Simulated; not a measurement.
Candidates compared on computed values. A room-temperature photon detector needs heavy atoms to stop the photon, a gap wide enough for low dark current and narrow enough for many carriers.

The yardstick is CdTe. Photon energy 122 keV. Assumed: pair-creation energy 2.8 E_g + 0.6 eV (Klein's empirical rule), Fano factor 0.1, photoelectric stopping ∝ Z⁴ per atom, which holds roughly here since the photon lies above the K edge of every element up to Bi. The spin–orbit shift found at the semilocal level is added to the hybrid gap.

Where the numbers come from: HSE06 gap: HSE06 on the r²SCAN cell, no spin–orbit coupling; spin–orbit shift: r²SCAN, with minus without spin–orbit coupling; Z_eff: fourth root of the mean Z⁴ of the formula; volume per atom: r²SCAN, relaxed cell. The D4 dispersion term is added in values of the rows CuI (P4/nmm, tP4).

Runs started from generated or typed cells of the structure named: ZnSnP2; ZnInGaO4; SnO2; CdTe; CdIn2O4. No claim is made that these are known or stable phases: CuI (P4/nmm, tP4). Spin–orbit coupling is left out unless named.

```csv
crystal,HSE06 gap (eV),spin–orbit shift (eV),Z_eff,V (Å³/atom)
ZnSnP2 (chalcopyrite),1.68,−0.02,36.6,22.60
ZnInGaO4 (R3m),3.01,−0.02,32.2,11.64
SnO2 (rutile),2.84,0.01,38.0,12.09
"CdTe (zinc blende), reference",1.51,−0.26,50.1,35.25
CdIn2O4 (spinel),2.53,−0.01,39.4,13.91
"CuI (P4/nmm, tP4)",2.92,−0.19,45.5,26.53
```

Working rules: gap = HSE06 + shift; w = 2.8 E_g + 0.6 eV; pairs = photon energy/w; width = 2.355 √(F w E); stopping per length ∝ Z_eff⁴/V.

Q: Work out gap estimate, pair energy, pairs, Fano-limited width and relative stopping for SnO2.

A: 
- E_g = 2.84 + (0.01) = 2.850 eV
- w = 2.8 × 2.850 + 0.6 = 8.580 eV
- pairs: 122000/8.580 = 14200
- Fano-limited width: 2.355 × √(0.1 × 8.580 × 122000) = 762 eV
- relative stopping: (38.0/50.1)⁴ × 35.25/12.09 = 0.96

Q: Which order results for relative stopping (highest first)?

A: The same steps for every row:

```csv
crystal,gap estimate (eV),pair energy (eV),pairs,Fano-limited width (eV),stopping (relative)
ZnSnP2 (chalcopyrite),1.660,5.248,23200,596,0.44
ZnInGaO4 (R3m),2.990,8.972,13600,779,0.52
SnO2 (rutile),2.850,8.580,14200,762,0.96
"CdTe (zinc blende), reference",1.250,4.100,29800,527,1.00
CdIn2O4 (spinel),2.520,7.656,15900,720,0.97
"CuI (P4/nmm, tP4)",2.730,8.244,14800,747,0.90
```

Ranking by relative stopping, highest first: CdTe (1.00 ± 0.20) ≈ CdIn2O4 (0.97 ± 0.19) ≈ SnO2 (0.96 ± 0.19) ≈ CuI (P4/nmm, tP4) (0.90 ± 0.18), ZnInGaO4 (0.52 ± 0.10) ≈ ZnSnP2 (0.44 ± 0.088). The ± follows from allowances picked for this note (volume per atom 1 %, 20 % for the model), carried to first order and added in quadrature, each row's own inputs moving alone; ≈ joins neighbours closer than their two ± added in quadrature. On this figure 0 of 5 candidates do clearly better than the reference.

Q: How does volume per atom go with Z_eff in this set, and what is the usual reason?

A: Volume per atom rises with Z_eff in these rows (rank correlation 0.83 over 6 rows). The usual reason: heavy ions are large, which takes back part of the gain in stopping.

Only gap estimates over 1.2 eV were drawn, for low dark current. Only the photoelectric part is compared; Compton scattering adds to the stopping, most in the lighter rows, and below a K edge the order can change altogether. Trapping and ion migration, which decide whether charge is collected, are not computed. Where several phases of a formula are at hand, those over 0.1 eV/atom above the lowest were not drawn (by r²SCAN where it compared them, else by the largest value; a layered or molecular lowest phase counts only with a dispersion term); other phases could lie lower still. The rows are a sample and no shortlist: familiar crystals first, some related and some not, whatever their agreement with measurement; tables with many equal figures were not kept. Limits of the draw: gap of 1.2 to 4 eV, Z_eff over 30, shift under 0.8 eV; no phases known only at other temperatures or pressures; no unfamiliar magnets, and cubic perovskites only if shown or known to be stable. As a rule kept out of such tables: 4f compounds, open-shell compounds run without a Hubbard term, cells found unstable in the tests at hand, cells close to a higher symmetry, and runs set to a pressure or over 12 % in volume from the crystal's fullest run.
